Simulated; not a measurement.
Computed with an electronic-structure code (plane waves, PAW, 600 eV cutoff): PBEsol, scalar-relativistic, no spin polarisation, Γ-centred 10×10×10 mesh, 0.05 eV Gaussian smearing; PAW files: the program's generated set soft_2.

The calculation on XGe3, where X is one element, gave:

- Space group: I4/mmm (No. 139)
- Conventional cell: a = 4.739 Å, b = 4.739 Å, c = 9.028 Å, α = 90.00°, β = 90.00°, γ = 90.00°
- Volume: 25.35 Å³/atom
- Band gap: zero (metallic)
- Density of states at the Fermi level: 0.49 states/(eV·atom)
- Formation energy from the elements (0 K, uncorrected): 0.11 eV/atom (unstable against the elements)
- Bulk modulus (Birch–Murnaghan): 47 GPa
- Pressure derivative B0′: 4.8

Sites: X on 2a, Ge on 2b, Ge on 4d.

Task: Which element is X?
A. Th
B. Ra
C. Ac
D. Fr

Result: B. X is Ra, so the compound is RaGe3.

The start was a prototype's sites filled with these elements, not a measured cell.

For elements this heavy, spin–orbit coupling would shift levels and gaps; it isn't included here.

Wall-clock times with 4 atoms in the input, where recorded: PBEsol fixed-volume relaxation (4 runs), 19 to 21 s each; PBEsol single point, 29 s. They ran on 4 threads (processor not recorded). The times give a sense of scale, and aren't a controlled comparison. The program was a development build.
